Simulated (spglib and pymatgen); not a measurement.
Space group Fd-3m, origin choice 1 (No. 227); a = b = c = 9.2220 Å, α = β = γ = 90.00°

| atom | site | symmetry | x | y | z |
|---|---|---|---|---|---|
| Cd | 8a | -43m | 0.0000 | 0.0000 | 0.0000 |
| In | 16d | .-3m | 0.6250 | 0.6250 | 0.6250 |
| O | 32e | .3m | 0.3882 | 0.3882 | 0.3882 |

Problem. With the formal charges Cd +2, In +3, O -2, give the electrostatic site potentials and the Ewald energy per formula unit.

Solution. Ewald energy -207.69 eV per CdIn2O4 (-20039 kJ/mol). Potentials: Cd (8a) -22.62 V, In (16d) -31.23 V, O (32e) 22.84 V (zero of potential: the cell average). This is the point-charge term alone, without repulsion, polarisation or covalency.

Structure: Materials Project mp-19803, relaxed with DFT. By spglib and pymatgen, symprec 0.01 Å.
